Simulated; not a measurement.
The relaxed structure here is a generated cell of CdTe: the first start was made by placing the elements on the sites of a structure type, and the end was not matched to a known phase here, so it may be hypothetical. Known forms of CdTe include space group No. 216.

A relaxed structure of CdTe. Space group Pm-3m (No. 221), AFLOW prototype AB_cP6_221_c_d (as in NbO). All values below come from r2SCAN (plane waves to 500 eV, PAW, scalar-relativistic).

```cif
data_Cd3Te3
_chemical_formula_sum 'Cd3 Te3'
_space_group_name_H-M_alt 'Pm-3m'
_space_group_IT_number 221
_space_group_name_Hall '-P 4 2 3'
_cell_length_a 5.87168
_cell_length_b 5.87168
_cell_length_c 5.87168
_cell_angle_alpha 90.000
_cell_angle_beta 90.000
_cell_angle_gamma 90.000
loop_
_atom_site_label
_atom_site_type_symbol
_atom_site_symmetry_multiplicity
_atom_site_Wyckoff_symbol
_atom_site_fract_x
_atom_site_fract_y
_atom_site_fract_z
_atom_site_occupancy
Cd1 Cd 3 c 0.00000 0.50000 0.50000 1
Te1 Te 3 d 0.00000 0.00000 0.50000 1
```

| Property | Value |
|---|---|
| Volume per atom | 33.74 Å³ |
| Density | 5.91 g/cm³ |
| Band gap | no gap (metallic) |
| Density of states at the Fermi level | about 0.78 states/eV/atom (0.05 eV Fermi–Dirac broadening, 8×8×8 k-mesh) |
| Shortest distances | Cd–Te 2.94 Å |
| k-mesh | 8×8×8 |

Band energies at high-symmetry points (eV from the Fermi level; labels of this space group; no spin-orbit coupling), from −5 eV up to 4.2 eV:

```csv
point,energies
Γ,-3.83 -3.83 -3.83 -2.44 -2.44 -2.44 -1.67 -0.74 -0.74 -0.24 -0.24 -0.24
X,-3.97 -3.64 -3.13 -3.13 -3.01 -3.01 -1.44 -0.87 -0.47 -0.47 1.99 3.19 3.19 3.32 3.73
M,-3.64 -3.64 -2.80 -2.80 -2.16 -1.09 -0.10 0.11 1.08 2.15 2.82 2.82
R,-2.95 -0.80 0.08 0.08 0.08 0.36 0.36 4.19 4.19 4.19
```

No spin polarisation in the result.

The run could not lose the symmetry of its start: the end is stationary, and may be a saddle point rather than a minimum.

All atoms sit on sites fixed by symmetry, so only the cell could relax.
